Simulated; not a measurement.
## Calculated 79Br nuclear quadrupole resonance for CsBi₂Br₇

Cell: a Materials Project structure (computed, not necessarily an observed phase).

Space group P-1 (No. 2); a = 7.6732, b = 9.7598, c = 10.6923 Å, α = 76.01°, β = 83.64°, γ = 76.33°.

| site | Wyckoff | site symmetry | x | y | z |
| --- | --- | --- | --- | --- | --- |
| Cs | 2i | 1 | 0.3855 | 0.8645 | 0.3118 |
| Bi3 | 2i | 1 | 0.8722 | 0.6394 | 0.6264 |
| Bi5 | 2i | 1 | 0.3070 | 0.7025 | 0.9393 |
| Br7 | 2i | 1 | 0.8645 | 0.8732 | 0.4317 |
| Br9 | 2i | 1 | 0.9680 | 0.7876 | 0.7956 |
| Br11 | 2i | 1 | 0.5007 | 0.7621 | 0.6762 |
| Br13 | 2i | 1 | 0.7596 | 0.4849 | 0.4529 |
| Br15 | 2i | 1 | 0.8951 | 0.3470 | 0.8284 |
| Br17 | 2i | 1 | 0.2712 | 0.9794 | 0.9483 |
| Br19 | 2i | 1 | 0.6234 | 0.6238 | 0.0685 |

One atom of each set is listed.

The numbers come from a DFT calculation (r2SCAN, plane waves and PAW, scalar-relativistic, 500 eV cutoff, Γ-centred 4×3×3 k-points, Fermi–Dirac smearing 0.02 eV).

79Br: I = 3/2, Q = 308.7 mb (year-2017 value). Static lattice, zero field.

Problem. At which frequencies do the 79Br NQR lines lie?

Solution. For I = 3/2 there is one line, ν = (|C_Q|/2)(1 + η²/3)^½.

```
site  atoms  V_zz (10²¹ V/m²)  C_Q (MHz)     η  line frequencies (MHz)
 Br7      2              35.0        261  0.09                   130.9
 Br9      2              26.1        195  0.73                   105.7
Br11      2              22.4        167  0.68                    89.9
Br13      2             -20.3       -152  0.26                    76.6
Br15      2              28.3        211  0.34                   107.4
Br17      2              35.5        265  0.12                   132.7
Br19      2              23.3        174  0.79                    95.7
```

Problem. And for Br-81 (I = 3/2, Q = 257.9 mb) on Br17?

Solution. C_Q scales with Q to 221 MHz, with lines at 110.8 MHz.

At Br7 and Br17 V_zz points along its bond to Bi (within 1°) in each case. At Br9 and Br11 V_zz runs parallel to the line that joins its two neighbours (within 12°) in each case. At Br13 V_zz stands upright on the plane of its two bonds (within 1°).

Without spin–orbit coupling the gradients at and beside Bi can be off by some per cent, at some sites by more.

A run of the calculation behind this (20 atoms in its input) took 3.6 min of wall time on one thread of Intel Xeon Platinum 8375C (Ice Lake). Command: `dft run input.yaml --threads 1 --pin off --max-ram 2560MiB --backend cpu --events-out ev --progress --plain --runs-dir out`. The host was shared with other jobs. The program was a development build.
